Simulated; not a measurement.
The cell below belongs to a search over invented structures; it isn't taken from experiment.

Input and command of a plane-wave DFT calculation:

```yaml
crystal:
  lattice:
    - [2.2892753923, 1.321713764, 4.3934504775]
    - [-2.2892753923, 1.321713764, 4.3934504775]
    - [0.0, -2.6434275279, 4.3934504775]
  atoms:
    - { symbol: Ru, position: [0.5, 0.5, 0.5] }
    - { symbol: Ru, position: [0.0, 0.0, 0.0] }
    - { symbol: C, position: [0.75, 0.75, 0.75] }
    - { symbol: C, position: [0.25, 0.25, 0.25] }
    - { symbol: "N", position: [0.4579254886, 0.0420745114, 0.75] }
    - { symbol: "N", position: [0.75, 0.4579254886, 0.0420745114] }
    - { symbol: "N", position: [0.0420745114, 0.75, 0.4579254886] }
    - { symbol: "N", position: [0.25, 0.5420745114, 0.9579254886] }
    - { symbol: "N", position: [0.9579254886, 0.25, 0.5420745114] }
    - { symbol: "N", position: [0.5420745114, 0.9579254886, 0.25] }
basis:
  ecutwfc: 420
kpoints:
  mp_grid: { grid: [12, 12, 12] }
hamiltonian:
  xc: pbe
scf:
  occupations: { method: gaussian, width: 0.1 }
output:
  forces: true
  stress: true
  eigenvalues: true
relax:
  adjacent_minimum: "off"
  f_tol: 0.01
  max_steps: 30
  cell: { stress_tol: 0.1, fix: [volume] }
```

```bash
dft run input.yaml --threads 1 --pin off --max-ram 2560MiB --backend cpu --events-out ev --progress --plain --runs-dir out
```

Processor: AMD EPYC 7R43 64-Core Processor (Zen 3), 1 thread, on a host shared with other jobs.

Q: Estimate time, memory and problem size.

A: About 3.3 min, peak memory 0.78 GiB. It solves 45 bands at 189 k points (after reduction by symmetry) with about 1569 plane waves, in 33 SCF iterations over 5 ionic steps.
